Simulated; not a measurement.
AgI:
```yaml
crystal:
  lattice:
    - [0.00000, 3.17405, 3.17405]
    - [3.17405, 0.00000, 3.17405]
    - [3.17405, 3.17405, 0.00000]
  atoms:
    - { symbol: Ag, position: [0.00000, 0.00000, 0.00000] }
    - { symbol: I, position: [0.25000, 0.25000, 0.25000] }
```

Relaxed with LDA. Special points in fractions of this cell's reciprocal vectors: Γ (0.000, 0.000, 0.000); X (0.500, 0.000, 0.500); U (0.625, 0.250, 0.625); K (0.375, 0.375, 0.750); L (0.500, 0.500, 0.500); W (0.500, 0.250, 0.750).

Problem. List the band energies nearest the valence-band maximum at these points for LDA in a plane-wave PAW code.

Solution. In eV from the valence-band maximum; about four levels below and three above (degenerate sets whole), none deeper than 8.9 eV; points with the same levels are listed once.

```
k                          below                above
-  -----------------------------  -------------------
Γ     -3.42 -3.42 0.00 0.00 0.00  1.06 5.54 5.54 5.54
X        -3.30 -2.92 -2.05 -2.05       3.23 3.67 8.49
U        -3.39 -3.10 -2.30 -1.63       3.69 4.90 7.55
L  -3.39 -3.39 -3.26 -0.83 -0.83       2.51 6.06 6.06
W        -3.18 -3.05 -2.50 -1.87       4.81 4.99 6.22
```

Space group F-43m (zinc blende). Symmetry was held in the LDA relaxation. The run is not spin-polarised. Scalar-relativistic: spin–orbit coupling is off unless named, which matters more the heavier the elements.

Potentials: the earlier of the program's two PAW sets. The files were generated under PBE; for other functionals the program regenerates the frozen cores, and for LDA and PBEsol the local potential too.
